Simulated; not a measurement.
**A decomposition energy, worked out: YbNb2W3**

Method: DFT PBE, scalar-relativistic, plane waves, PAW. All cells share a 420 eV cutoff and Γ-centred k meshes spaced at most about 0.3 Å⁻¹ (about 0.25 or finer for metals, 2π included). No spin polarisation.

The zero of energy is the elements' standard structures at the same level; no fitted shifts are applied.

These are static total energies at zero pressure. These runs have no spin–orbit coupling, which can matter for W. The 4f shell of Yb is treated without a Hubbard U.

A trial structure of YbNb2W3 (reached from: CeGa2Cu3 type (Cmmm); relaxed: space group Cmmm (No. 65), a = 5.732 Å, b = 9.664 Å, c = 4.371 Å) has a formation energy of 0.384 eV/atom. At its composition the lowest mixture among the elements and 2 reference phases computed alike (others may be missing) consists of these:

| phase | source | ΔE_f (eV/atom) |
| --- | --- | --- |
| Yb (solid) | element | 0.000 |
| W (solid) | element | 0.000 |
| NbW (Cmmm) | Materials Project | -0.049 |

**Question.** Write the balanced decomposition and find its energy per atom, per formula unit and per mole of formula units.

**Answer.** Balancing Yb, Nb and W gives YbNb2W3 → Yb + W + 2 NbW. The left side holds 6 atoms, and the products take 1/6 (Yb), 1/6 (W) and 4/6 (NbW) of them. The mixture therefore lies at 1/6 × (0.000) + 1/6 × (0.000) + 4/6 × (-0.049) = -0.033 eV/atom. The reaction energy is -0.033 − (0.384) = -0.417 eV/atom. Times 6 atoms that is -2.502 eV per YbNb2W3, and times 96.485 it is -241 kJ per mole of YbNb2W3. Decomposition is downhill, so the trial structure is unstable against this mixture.
